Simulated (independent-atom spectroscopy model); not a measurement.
**Angle-resolved photoemission from 15 nm Cu on GaAs**

Calculated: angle-resolved photoelectron peak ratio of a uniform film on a substrate, with effective attenuation lengths from TPP-2M inelastic mean free paths (nominal band gaps) corrected for elastic scattering by the single-scattering albedo, Dirac-Hartree-Slater cross sections, magic-angle geometry in the dipole approximation. Angles are from the surface normal. Film Cu (8.24 g/cm³) on GaAs (5.32 g/cm³), photon energy 9251.7 eV, peaks Cu 1s (film) and As 2s (substrate).

Attenuation lengths: 0.472 nm for the film peak in the film, 7.71 nm for the substrate peak in the film and 11.0 nm in the substrate.

The ratio is R = R∞·[1 − exp(−d/(L_f cos θ))]/exp(−d/(L_s cos θ)), with L_f and L_s the first two lengths and R∞ = 1.408 the ratio of the bulk signals, which holds the third.

```
emission angle (°)  film/substrate ratio
                 0                  9.87
                10                  10.2
                20                  11.2
                30                  13.3
                40                  17.9
                45                  22.1
                50                  29.1
                55                  41.9
```
